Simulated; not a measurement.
## Relaxing RaNi3 (AuCu3-type structure)

Level of theory: DFT, PBE, scalar-relativistic, collinear spin; plane waves to 600 eV with PAW datasets, 8×8×8 k-mesh, Gaussian smearing of 0.05 eV. The datasets are the program's generated set soft_2.

The cell came from substitution into a structure type; no database entry of this phase was matched, which doesn't show that none exists.

Starting cell:

```xyz
4
Lattice="4.6288 0.0000 0.0000 0.0000 4.6288 0.0000 0.0000 0.0000 4.6288" Properties=species:S:1:pos:R:3 pbc="T T T"
Ra    0.0000    0.0000    0.0000
Ni    0.0000    2.3144    2.3144
Ni    2.3144    2.3144    0.0000
Ni    2.3144    0.0000    2.3144
```

Starting moments (μB, in the order of the atoms): 0.0, 0.8, 0.8, 0.8.

The runs in order:

| run | level | k-mesh | kind | V (Å³/atom) | P (GPa) | E − E(final) (meV/atom) | gap on the mesh (eV) | largest moment (μB) |
| --- | --- | --- | --- | --- | --- | --- | --- | --- |
| 1 | PBE | 8×8×8 | fixed cell | 24.79 | -9.3 | 187.6 | metal | 0.41 |
| 2 | PBE | 8×8×8 | fixed cell | 23.55 | -8.8 | 117.5 | metal | 0.41 |
| 3 | PBE | 8×8×8 | fixed cell | 22.38 | -8.2 | 54.7 | metal | 0.38 |
| 4 | PBE | 8×8×8 | fixed cell | 21.26 | -7.3 | 0.0 | metal | 0.35 |

At this volume the pressure is -7.3 GPa, so the search was stopped short, and this level's equilibrium lies at a smaller volume.

The final structure (symmetry read at 0.01 Å). It takes space group Pm-3m (No. 221, cubic). The conventional cell has a = 4.397 Å, b = 4.397 Å, c = 4.397 Å, α = 90.00°, β = 90.00°, γ = 90.00°. Ra (site symmetry m-3m) is surrounded by 12 Ni at 3.11 Å. Ni (site symmetry 4/mmm) is surrounded by 4 Ra at 3.11 Å and 8 Ni at 3.11 Å. (Neighbours are counted to 15 % beyond the shortest distance.)

- Among 6 magnetic starts the lowest energy, to 0.5 meV/atom, came from: ferromagnetic; ferrimagnetic in the cell, signs ++-; small parallel starting moments. The next state (antiferromagnetic, doubled cell, propagation vector (1/2, 1/2, 1/2)) lies 14.0 meV/atom higher.
- At the final geometry the gap, band path included, is zero (metallic) and the site spin moments are Ni 0.35 μB.
- The runs in the table took roughly 4 core-minutes.

Spin–orbit coupling, which matters for such heavy elements, is left out. The run wasn't fully tested for a lower electronic state. Site moments are of spin, integrated over atomic spheres.
